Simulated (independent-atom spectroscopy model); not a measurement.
**Microprobe k-ratios of CaAsH₅O₆**

Material: CaAsH₅O₆, density 2.665 g/cm³ (from a DFT-relaxed cell). Simulated microprobe data: single-scattering Monte Carlo (8000 tracks, Dirac elastic cross sections, Joy-Luo stopping), k-ratios against notional pure-element standards, absorption on the way out, no fluorescence or Coster-Kronig feeding. H to Be give no line. Absorption of lines under 1 keV comes from tables that are poor there, so their k-ratios are uncertain by tens of per cent; lines near an edge of the matrix are ill-defined too.

Beam 15 keV at normal incidence, take-off angle 40°.

```
 line  mass share (%)  k-ratio  k / mass fraction  escaping fraction  mean depth (nm)
Ca Kα            18.6    0.170               0.92               0.93              580
As Lα            34.7    0.235               0.68               0.61              670
 O Kα            44.4    0.157               0.35               0.22              710
```

Run: 0.58 s of CPU time on 1 thread of Intel(R) Xeon(R) Processor @ 2.60GHz (shared host), peak memory 0.87 GiB. The time includes the standards where they had not yet been cached.
